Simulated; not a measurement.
Cu3N (ReO3 type, space group Pm-3m)

```
CELL_PARAMETERS angstrom
      3.78716     0.00000     0.00000
      0.00000     3.78716     0.00000
      0.00000     0.00000     3.78716
ATOMIC_POSITIONS crystal
  N  0.00000 0.00000 0.00000
  Cu 0.50000 0.00000 0.00000
  Cu 0.00000 0.00000 0.50000
  Cu 0.00000 0.50000 0.00000
```

Two coordinates are scanned: the volume, and the ratio of the stretch along z (the conventional c axis) to the stretch across it. Atoms keep their fractional coordinates.

The numbers are results of r2SCAN (plane waves to 500 eV, PAW, scalar-relativistic), not measurements. k mesh 9×9×9 (Γ-centred), Fermi-Dirac smearing 0.05 eV. Energies are smeared free energies. Cu3N is run without spin polarisation. Cu3N was relaxed with its symmetry unable to fall. The zero of ΔE is the relaxed starting cell.

Q: What ΔE (meV/atom) does the calculation give at all points of the grid V/V₀ = 0.920, 0.960, 1.000, 1.040, 1.080 by (c/a)/(c/a)₀ = 0.920, 0.960, 1.000, 1.040, 1.080?

A: ΔE (meV/atom), with V/V₀ across and (c/a)/(c/a)₀ down:

```csv
(c/a)/(c/a)₀ \ V/V₀,0.920,0.960,1.000,1.040,1.080
0.920,97.8,59.4,43.8,46.4,63.6
0.960,54.1,21.0,10.1,16.9,37.9
1.000,40.9,9.4,0.0,8.1,30.2
1.040,52.4,19.5,8.8,15.8,36.8
1.080,84.5,47.5,33.2,37.0,55.2
```

(A scan under strain: stresses follow from slopes of the energy per volume, elastic moduli from its curvatures.)
